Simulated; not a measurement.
A run. Input:

Input:
```yaml
crystal:
  lattice:
    - [0.0, 2.6148592219, 2.6148592219]
    - [2.6148592219, 0.0, 2.6148592219]
    - [2.6148592219, 2.6148592219, 0.0]
  atoms:
    - { symbol: Mg, position: [0.0, 0.0, 0.0] }
    - { symbol: S, position: [0.5, 0.5, 0.5] }
kpoints:
  mp_grid: { grid: [9, 9, 9] }
  band_path:
    path:
      - [[0.0, 0.0, 0.0], [0.5, 0.0, 0.5], [0.625, 0.25, 0.625]]  # Γ-X-U
      - [[0.375, 0.375, 0.75], [0.0, 0.0, 0.0], [0.5, 0.5, 0.5], [0.5, 0.25, 0.75], [0.5, 0.0, 0.5]]  # K-Γ-L-W-X
      - [VBM, CBM]
    npoints: 18
basis: { xc_grid: 2 }
hamiltonian:
  xc: pbe
  pseudopotentials: { kind: paw }
scf:
  n_extra_bands: 8
  convergence: { dr2_threshold: 0.0000000001 }
  occupations: { method: fixed }
checkpoint: { write: static.run }
output:
  forces: true
  stress: true
  eigenvalues: true
  cutoff_correction: 700 eV
  dos:
    e_range: [-15.0, 12.0]
    de: 0.05
    nscf_kmesh: { grid: [14, 14, 14] }
    projected: { site_lists: { cell: [Mg, S] } }
```

Output (shortened):

```
Pseudopotential: Mg, paw, valence charge 10
Pseudopotential: S, paw, valence charge 6
Functional definition: PBE
Crystal: 2 atoms, lattice volume = 35.758 Å³
Basis set: ecut = 420 eV, 725 PW (Γ), exchange–correlation on 50×50×50 points (8 copies of the dense FFT grid, shifted against one another)
Bands: 16, of which v1, the nominal top of the filled ones, is band 8 counted from 1 (7 counted from 0)
Symmetry: 48 space group operations
Space group: Fm-3m (ITA 225), of the structure as read, at distance tolerance 3.3e-5 Å
k-points: 35 of 729
SCF iter   1: F=—  HF=-2828.749046 eV  |F-HF|=—  |Δ(HF+E_count)|=         —  Δρ=3.86e-4  dr2=3.93e-5  ethr=1.77e-3  ⟨swp⟩=5.7  Hψ=2699  notcnv=0  defer=197
preconditioner: auto → none
SCF iter   2: F=—  HF=-2828.748896 eV  |F-HF|=—  |Δ(HF+E_count)|=   1.50e-4  Δρ=3.09e-4  dr2=4.54e-5  ethr=2.46e-7  ⟨swp⟩=3.1  Hψ=1273  notcnv=0  defer=206
SCF iter   3: F=—  HF=-2828.748913 eV  |F-HF|=—  |Δ(HF+E_count)|=   1.77e-5  Δρ=1.39e-4  dr2=6.95e-6  ethr=2.46e-7  ⟨swp⟩=2.0  Hψ=605  notcnv=0  defer=199
SCF iter   4: F=—  HF=-2828.748914 eV  |F-HF|=—  |Δ(HF+E_count)|=   9.55e-7  Δρ=7.77e-5  dr2=3.17e-6  ethr=4.34e-8  ⟨swp⟩=1.3  Hψ=516  notcnv=0  defer=113
SCF iter   5: F=—  HF=-2828.748913 eV  |F-HF|=—  |Δ(HF+E_count)|=   1.64e-6  Δρ=3.49e-5  dr2=7.05e-7  ethr=1.98e-8  ⟨swp⟩=1.3  Hψ=507  notcnv=0  defer=92
SCF iter   6: F=—  HF=-2828.748912 eV  |F-HF|=—  |Δ(HF+E_count)|=   3.76e-7  Δρ=8.06e-6  dr2=3.83e-8  ethr=4.41e-9  ⟨swp⟩=2.0  Hψ=557  notcnv=0  defer=92
SCF iter   7: F=—  HF=-2828.748912 eV  |F-HF|=—  |Δ(HF+E_count)|=   1.12e-8  Δρ=2.12e-6  dr2=2.70e-9  ethr=2.39e-10  ⟨swp⟩=2.1  Hψ=581  notcnv=0  defer=92
SCF iter   8: F=-2828.748912 eV  HF=-2828.748912 eV  |F-HF|=4.05e-11  |Δ(HF+E_count)|=  8.34e-10  Δρ=3.03e-7  dr2=5.62e-11  ethr=1.00e-12  ⟨swp⟩=8.3  Hψ=3147  notcnv=0
SCF 1 converged in 8 iterations: F = -2828.748912 eV  dr2 = 5.62e-11
NSCF: frozen V_eff on 16 k-points
NSCF: frozen V_eff on 16 k-points
NSCF: frozen V_eff on 16 k-points
NSCF: frozen V_eff on 5 k-points
NSCF: frozen V_eff on 5 k-points
NSCF: frozen V_eff on 11 k-points
NSCF: frozen V_eff on 9 k-points
NSCF: frozen V_eff on 5 k-points
NSCF: frozen V_eff on 9 k-points
NSCF: frozen V_eff on 4 k-points
NSCF: frozen V_eff on 6 k-points
NSCF: frozen V_eff on 4 k-points
NSCF: frozen V_eff on 6 k-points
NSCF: frozen V_eff on 4 k-points
NSCF: frozen V_eff on 129 k-points
NSCF: frozen V_eff on 104 k-points
SCF converged after 8 iterations
Free energy (F): -2828.748912 eV
Harris-Foulkes:  -2828.748912 eV  (|F-HF|=4.05e-11)
Internal energy: -2828.748912 eV  (E = F + TS)
E sigma→0 (E₀):  -2828.748912 eV
Estimated correction to a cutoff of 700 eV: -0.000522 eV
Fermi energy:    6.214552 eV
--- Per-component energies (eV) ---
  E_band       = -334.528791
  E_kinetic    = 184.898009
  E_local      = -1673.491294  (includes V_loc(G=0)·N_el)
  E_nonlocal   = 123.390493
  E_hartree    = 595.613442
  E_xc         = -127.571199
  E_vxc        = -126.803879  (∫ρ·V_xc dr)
  E_paw        = -893.120899  (= ΣΔE_a)
  E_vpaw       = -33.748976  (= ΣTr[D̂ρ^β])
  E_aug_tail   = -0.000001  (compensation charges beyond the density's cutoff)
  E_ewald      = -1038.467463
  E_smearing   =  0.000000  (= −TS)
  E_closure    =  0.000000  (closes the sum)
  Σ components = -2828.748912   (vs F -2828.748912, Δ=0.00e0)
  [band-id]    e_kinetic+e_local+e_nonlocal+2·e_hartree+e_vxc+e_vpaw+e_augmentation_tail = -334.528764   (vs E_band -334.528791, Δ=2.65e-5)
--- Forces (eV/Å), atoms counted from 1 ---
  atom   1  Mg     0.00000000     0.00000000     0.00000000
  atom   2  S      0.00000000     0.00000000     0.00000000
  max |Σ_I F_I| component: 0.0 eV/Å
--- Stress (GPa, compression-positive) ---
        0.002415       0.000000       0.000000
        0.000000       0.002415       0.000000
        0.000000       0.000000       0.002415
  P = ⅓ Tr σ = 0.0024 GPa (0.024 kbar)
--- Band table (eV; the first three rows and the last of 35) ---
  k-point 0: bands = ["-68.5374", "-35.2890", "-35.2890", "-35.2890", "-6.3659", "6.2146", "6.2146", "6.2146", "9.8183", "14.1402", "14.1402", "14.1402", "16.4578", "16.4578", "18.7160", "19.3358"]
  k-point 1: bands = ["-68.5374", "-35.2897", "-35.2891", "-35.2891", "-6.2482", "5.3590", "6.1359", "6.1359", "10.5026", "13.8513", "14.3485", "14.3485", "15.9143", "15.9143", "18.9027", "19.9216"]
  k-point 2: bands = ["-68.5373", "-35.2915", "-35.2894", "-35.2894", "-5.9223", "3.8274", "5.9528", "5.9528", "11.1178", "14.1444", "14.1576", "14.1576", "16.1200", "16.1200", "18.1920", "22.5035"]
  k-point 34: bands = ["-68.5370", "-35.2933", "-35.2925", "-35.2912", "-4.7301", "2.7472", "3.3085", "4.1474", "11.3406", "13.5653", "13.8540", "15.2623", "19.6928", "19.9524", "22.2521", "22.2956"]
```

Cost: around 10 core-seconds (rough) on shared cores.

Symmetry was held in the PBE relaxation; phonons on a q-mesh show no instability.

Potentials: the later of the program's two PAW sets.

The program is a plane-wave DFT code.
